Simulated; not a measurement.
# AuIr as a free-standing sheet: computed properties

AuIr:
```xyz
2
Lattice="2.5526 0.0000 0.0000 0.0000 4.7299 0.0000 0.0000 0.0000 26.0000" Properties=species:S:1:pos:R:3 pbc="T T F"
Au     0.0000     0.0000    13.0000
Ir     1.2763     2.3650    13.0000
```
Free-standing layer in the xy plane with vacuum along z and no interaction between images.

Method: plane-wave PAW PBE. Lattice and atoms are relaxed at this level; other levels are named.

### Structure

```json
{
 "In-plane lattice": "a = 2.553 Å, b = 4.730 Å",
 "distance_between_the_outermost_nuclei": "0.00 Å"
}
```

### Electronic structure

```json
{
  "electronic_character": "metallic",
  "work_function": "6.00 eV",
  "Gap with spin–orbit coupling": "none"
}
```

Space group Pmmm. The layer was typed in or built on a layer type; whether it exists free-standing was not checked. It is flat by the symmetry kept. Symmetry was held in the PBE relaxation; whether a distortion lowers the energy is not shown. No spin polarisation was allowed. Scalar-relativistic: spin–orbit coupling is off unless named, which matters more the heavier the elements.

Potentials: the later of the program's two PAW sets.
